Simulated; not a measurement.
## Settings compared: CaMoI

The command:

```bash
dft run input.yaml --threads 1 --pin off --max-ram 2560MiB --backend cpu --events-out ev --progress --plain --runs-dir out
```

The input file (plane waves):

```yaml
crystal:
  lattice:
    - [4.228182, 0.0, 0.0]
    - [0.0, 4.228182, 0.0]
    - [0.0, 0.0, 9.286213]
  atoms:
    - { symbol: Ca, position: [0.0, 0.5, 0.16] }
    - { symbol: Ca, position: [0.5, 0.0, 0.84] }
    - { symbol: Mo, position: [0.0, 0.0, 0.0] }
    - { symbol: Mo, position: [0.5, 0.5, 0.0] }
    - { symbol: I, position: [0.0, 0.5, 0.675] }
    - { symbol: I, position: [0.5, 0.0, 0.325] }
  symmetry: { tolerance: 0.0003 }
kpoints:
  mp_grid: { grid: [4, 4, 2], shift: [0, 0, 0] }
magnetization:
  spin_polarized: false
scf:
  occupations: { method: fermi_dirac }
hamiltonian:
  pseudopotentials: { kind: paw }
  xc: pbe
basis:
  ecutwfc: 420
output:
  forces: true
  stress: true
  eigenvalues: true
relax:
  max_steps: 40
  cell: {}
```

Origin of the cell: a known structure type with other elements, at an estimated volume, so it need not be a known compound.

The smearing width isn't typed, so it takes its default of 0.1 eV.

Output of this run (shortened):

```
Pseudopotentials: kind: paw
Pseudopotential: Ca, paw, valence charge 10, recommended cutoff 420 eV (normal), Ca.paw
Pseudopotential: Mo, paw, valence charge 14, recommended cutoff 420 eV (normal), Mo.paw
Pseudopotential: I, paw, valence charge 17, recommended cutoff 420 eV (normal), I.paw
Functional definition: PBE
  exchange = pbe_x(kappa = kappa, mu = beta*pi^2/3)
  correlation = pbe_c(beta = beta)
Crystal: 6 atoms, lattice volume = 166.014 Å³
Basis set: ecut = 420 eV, 3179 PW (Γ), exchange–correlation on 60×60×128 points (8 copies of the dense FFT grid, shifted against one another)
Bands: 50, of which v1, the nominal top of the filled ones, is band 41 counted from 1 (40 counted from 0)
Symmetry: 16 space group operations
Space group: P4/nmm (ITA 129), of the structure as read, at distance tolerance 1.6e-3 Å
[… 7 lines left out …]
Initial density: superposition of atomic densities (neutral atoms: chi_scale 0, normalization atom), corrected by the library's trained network
Functional: x = pbe(κ = 0.804, μ = 0.219515), c = pbe(β = 0.066725)
SCF iter   1: F=—  HF=-28565.099346 eV  Δρ=1.51e-2  dr2=1.02e0
SCF iter   2: F=—  HF=-28565.033616 eV  Δρ=1.78e-2  dr2=4.99e-1  defer=1
SCF iter   3: F=—  HF=-28564.932318 eV  Δρ=1.73e-3  dr2=3.65e-2  defer=1
SCF iter   4: F=—  HF=-28564.927672 eV  Δρ=9.68e-4  dr2=1.81e-3  defer=1
SCF iter   5: F=—  HF=-28564.927409 eV  Δρ=4.17e-4  dr2=3.11e-4  defer=1
SCF iter   6: F=—  HF=-28564.927366 eV  Δρ=1.16e-4  dr2=2.66e-5  defer=1
SCF iter   7: F=—  HF=-28564.927388 eV  Δρ=4.63e-5  dr2=6.15e-6  defer=1
SCF iter   8: F=—  HF=-28564.927388 eV  Δρ=2.84e-5  dr2=1.74e-6  defer=1
SCF iter   9: F=—  HF=-28564.927388 eV  Δρ=6.31e-6  dr2=1.13e-7  defer=1
SCF iter  10: F=-28564.927388 eV  HF=-28564.927388 eV  Δρ=1.41e-6  dr2=1.31e-9
relax step   1: F+E_penalty+E_count = -28564.927388 eV  Δ(F+E_penalty+E_count) = +0.000e0 eV  max|allowed force component| = 5.376e0 eV/Å  Δτ_max = 0.0000 Å  P = +7.257 GPa  Ω = 166.014 Å³  ( […]
relax step   2: F+E_penalty+E_count = -28567.138863 eV  Δ(F+E_penalty+E_count) = -2.211e0 eV  max|allowed force component| = 4.440e0 eV/Å  Δτ_max = 0.1950 Å  P = +4.115 GPa  Ω = 169.627 Å³  e […]
relax step   3: F+E_penalty+E_count = -28568.953977 eV  Δ(F+E_penalty+E_count) = -1.815e0 eV  max|allowed force component| = 2.802e0 eV/Å  Δτ_max = 0.1967 Å  P = +1.523 GPa  Ω = 171.167 Å³  e […]
relax step   4: F+E_penalty+E_count = -28570.298537 eV  Δ(F+E_penalty+E_count) = -1.345e0 eV  max|allowed force component| = 1.166e0 eV/Å  Δτ_max = 0.1949 Å  P = +0.178 GPa  Ω = 169.990 Å³  e […]
relax step   5: F+E_penalty+E_count = -28571.460984 eV  Δ(F+E_penalty+E_count) = -1.162e0 eV  max|allowed force component| = 9.493e-1 eV/Å  Δτ_max = 0.1950 Å  P = -0.266 GPa  Ω = 165.901 Å³ […]
[… 14 lines left out …]
relax step  20: F+E_penalty+E_count = -28573.141151 eV  Δ(F+E_penalty+E_count) = -9.442e-4 eV  max|allowed force component| = 1.519e-3 eV/Å  Δτ_max = 0.0317 Å  P = +0.014 GPa  Ω = 184.822 Å³ […]
relax step  21: F+E_penalty+E_count = -28573.141421 eV  Δ(F+E_penalty+E_count) = -2.701e-4 eV  max|allowed force component| = 4.834e-3 eV/Å  Δτ_max = 0.0333 Å  P = +0.022 GPa  Ω = 186.713 Å³ […]
relax step  22: F+E_penalty+E_count = -28573.141394 eV  Δ(F+E_penalty+E_count) = +2.676e-5 eV  max|allowed force component| = 4.379e-3 eV/Å  Δτ_max = 0.0130 Å  P = -0.001 GPa  Ω = 187.640 Å³ […]
relax step  23: F+E_penalty+E_count = -28573.141365 eV  Δ(F+E_penalty+E_count) = +2.890e-5 eV  max|allowed force component| = 6.338e-4 eV/Å  Δτ_max = 0.0066 Å  P = -0.007 GPa  Ω = 188.016 Å³ […]
relax step  24: F+E_penalty+E_count = -28573.141813 eV  Δ(F+E_penalty+E_count) = -4.478e-4 eV  max|allowed force component| = 6.345e-4 eV/Å  Δτ_max = 0.0000 Å  P = -0.011 GPa  Ω = 188.016 Å³  stress off target by 1.57e-2 GPa […]
SCF 24 converged in 8 iterations: F = -28573.141813 eV  dr2 = 4.97e-12
basis re-selected at this cell: Δ(F+E_penalty+E_count) = -4.478e-4 eV, ΔP = -0.003 GPa vs the last step (what re-selecting the basis moved, of the pressure what is left beyond the Pulay corre […]
SCF converged after 8 iterations
Free energy (F): -28573.141813 eV
Harris-Foulkes:  -28573.141813 eV  (|F-HF|=3.64e-12)
Internal energy: -28572.977138 eV  (E = F + TS)
E sigma→0 (E₀):  -28573.059476 eV
Entropy (-TS):   -0.164675 eV (-27.446 meV/atom)
Fermi energy:    8.470258 eV
--- Per-component energies (eV) ---
  E_band       = -1423.438131
  E_kinetic    = 1813.561663
  E_local      = -10301.548028  (includes V_loc(G=0)·N_el)
  E_nonlocal   = 236.322926
  E_hartree    = 4567.525189
  E_xc         = -894.871017
  E_vxc        = -1053.893881  (∫ρ·V_xc dr)
  E_paw        = -17753.570764  (= ΣΔE_a)
  E_vpaw       = -1252.931322  (= ΣTr[D̂ρ^β])
  E_aug_tail   = 0.000064  (compensation charges beyond the density's cutoff)
  E_ewald      = -6240.397171
  E_smearing   = -0.164675  (= −TS)
  Σ components = -28573.141813   (vs F -28573.141813, Δ=0.00e0)
--- Forces (eV/Å), atoms counted from 1 ---
  atom   1  Ca     0.000000     0.000000     0.000634
  atom   2  Ca     0.000000     0.000000    -0.000634
  atom   3  Mo     0.000000     0.000000    -0.000000
  atom   4  Mo     0.000000     0.000000    -0.000000
  atom   5  I      0.000000     0.000000    -0.000067
  atom   6  I      0.000000     0.000000     0.000067
  max |Σ_I F_I| component: 5.42e-19 eV/Å
--- Stress (GPa, compression-positive) ---
       -0.015694       0.000000       0.000000
        0.000000      -0.015694       0.000000
        0.000000       0.000000      -0.000390
  P = ⅓ Tr σ = -0.0106 GPa (-0.106 kbar)
--- Relaxed structure (21 steps of the walk, 20 accepted, 3 SCFs on fresh bases) ---
  F+E_penalty+E_count = -28573.141813 eV   max|allowed force component| = 6.345e-4 eV/Å   (the final SCF, on the basis selected at the relaxed cell)
  cell:  # Å, volume = 188.0164 Å³
    - [3.709184, 0.0, 0.0]
    - [0.0, 3.709184, 0.0]
    - [0.0, 0.0, 13.665928]
  atoms:
    - { symbol: Ca, position: [0.0, 0.5, 0.206623] }
    - { symbol: Ca, position: [0.5, 0.0, 0.793377] }
    - { symbol: Mo, position: [0.0, 0.0, -1.292e-18] }
    - { symbol: Mo, position: [0.5, 0.5, -1.292e-18] }
    - { symbol: I, position: [0.0, 0.5, 0.663020] }
    - { symbol: I, position: [0.5, 0.0, 0.336980] }
```

The same input was run again with these changes:

1. `scf.occupations.method` fermi_dirac → tetrahedron_uncorrected
2. `scf.algorithm` default → density_mixing
3. `kpoints.mp_grid.shift` [0, 0, 0] → [0.5, 0.5, 0.5]
4. `scf.occupations` { method: fermi_dirac } → { method: fixed }; `scf.max_iter` default → 60

```
 run                end  SCF iterations  volume (Å³/atom)  max force component (eV/Å)  moment (μB)  ΔE(σ→0) (meV/atom)
base          converged             211             31.34                       0.001            –                   0
   1          converged             240             31.28                       0.001            –               11.96
   2          converged             208             31.29                       0.001            –                0.00
   3          converged             203             30.92                       0.000            –              -37.25
   4  SCF not converged             101                 –                           –            –                   –
```

Energies are compared only where functional, datasets, charge and starting cell are the same.

Caveats of the base run: no dispersion correction, so spacings can come out too large where layers or molecules are weakly bound; no moments, though an odd count or open d shells may carry them; no spin-orbit coupling, though heavy elements are present; the given cell is far from equilibrium, with atoms too close or a volume far off; the k mesh is coarse if the cell is a metal; the relaxation held the start's symmetry, so the end may be a saddle point.

Run 1: forces and stress under tetrahedra may miss the slope of the energy.

The base run ran for 3.8 min on 1 thread of Arm Neoverse V1, on a shared host, peak memory 0.47 GiB, from the program's own first density.
